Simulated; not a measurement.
ZrGeS (P4/nmm), relaxed and computed with several functionals (plane waves, PAW).

```
functional       a (Å)       c (Å)  V (Å³/atom)  ΔH_f (eV/atom)  B₀ by P(V) fit (GPa)
----------  ----------  ----------  -----------  --------------  --------------------
r²SCAN      (withheld)  (withheld)   (withheld)      (withheld)            (withheld)
PBEsol           3.602       7.983        17.27           -1.27                   132
LDA              3.576       7.930        16.90           -1.32                   139
```

Task: What belongs in the gaps?

Result: 
- r²SCAN, a (Å): 3.640
- r²SCAN, c (Å): 8.064
- r²SCAN, V (Å³/atom): 17.81
- r²SCAN, ΔH_f (eV/atom): -1.31
- r²SCAN, B₀ by P(V) fit (GPa): 127

Standing as an ambient phase not checked: ZrGeS, P4/nmm (Zr on 2c, Ge on 2a, S on 2c). All cells were relaxed under the symmetry of their starts (and spin orders); stability against distortions was not tested throughout. Rows with no word on spin ran without spin polarisation. Spin–orbit coupling is left out wherever it is not named.

Potentials: the later of the program's two PAW sets.

The program is a plane-wave DFT code.

Formation energies count from the lowest solids of the elements computed at the same level, not from gases.
